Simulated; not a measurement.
**K$_{3}$Ba under strains and displacements**

Theory: DFT PBE, scalar-relativistic, plane waves, PAW.

Plane waves to 420 eV, a k mesh through Γ of 8×8×8 on the computed 4-atom cell and Gaussian smearing (0.10 eV); no spin polarisation.

Reference cell:

```
CELL_PARAMETERS angstrom
0.00000 5.24363 5.24363
5.24363 0.00000 5.24363
5.24363 5.24363 0.00000
ATOMIC_POSITIONS crystal
K 0.25000 0.25000 0.25000
K 0.75000 0.75000 0.75000
K 0.50000 0.50000 0.50000
Ba 0.00000 0.00000 0.00000
```

Each variant moves atoms of this cell by the vectors given, if any (Å), and then applies a symmetric strain (tensor components, Cartesian axes). The reference cell isn't relaxed at this level. Energies are per atom at zero smearing, counted from the lowest variant. Pressure is positive in compression.

1. strain (xx yy zz yz xz xy, %) 1.52 1.52 1.52 0.00 0.00 0.00
2. strain (xx yy zz yz xz xy, %) 0.10 0.10 0.10 0.00 0.00 0.00
3. strain (xx yy zz yz xz xy, %) 0.47 0.47 0.47 0.00 0.00 0.00

| variant | ΔE (meV/atom) | P (GPa) | space group |
| --- | --- | --- | --- |
| 1 | 2.3 | -0.20 | Fm-3m |
| 2 | 0.0 | -0.03 | Fm-3m |
| 3 | 0.2 | -0.07 | Fm-3m |

Timing: 3 timed runs behind this (PBE single point; inputs of 4 atoms) took 27 to 42 s of wall time each, on one thread (processor not recorded). Launch command: `dft run input.yaml --threads 1 --pin off --max-ram 1331MiB --backend cpu --events-out ev --progress --plain --runs-dir out`. The program was a development build.
